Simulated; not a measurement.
According to r²SCAN in a plane-wave PAW code, ZnS in the trigonal phase (R3m; Pearson symbol hR12) relaxes to a = 3.809 Å, c = 56.072 Å. Zn on 3a has 4 nearest neighbours from 2.33 Å (tetrahedral); Zn on 3a has 4 nearest neighbours from 2.33 Å (tetrahedral); Zn on 3a has 4 nearest neighbours from 2.33 Å (tetrahedral); Zn on 3a has 4 nearest neighbours from 2.33 Å (tetrahedral). Its formation energy from the elements is -0.98 eV/atom, with no fitted shifts.

It is gapped at this level: 2.73 eV (direct). The valence maximum lies at Γ and the conduction minimum at Γ. HSE06 on the same cell gives 3.40 eV. The electron mass is 0.19 mₑ (isotropic).

The bulk modulus is 78.5 GPa. Bader charges are Zn +0.96 to +0.97, S -0.97 to -0.96 e.

The workflow started from a Materials Project entry (that database holds measured and hypothetical structures alike); the Crystallography Open Database files this formula in space group No. 160, but the cells were not matched. It is not the phase usual at ambient conditions (space group No. 186, 216). Symmetry was held in the r²SCAN relaxation; whether a distortion lowers the energy is not shown. The references are the lowest solids computed at this level, not always the standard phases.

Potentials: the later of the program's two PAW sets.
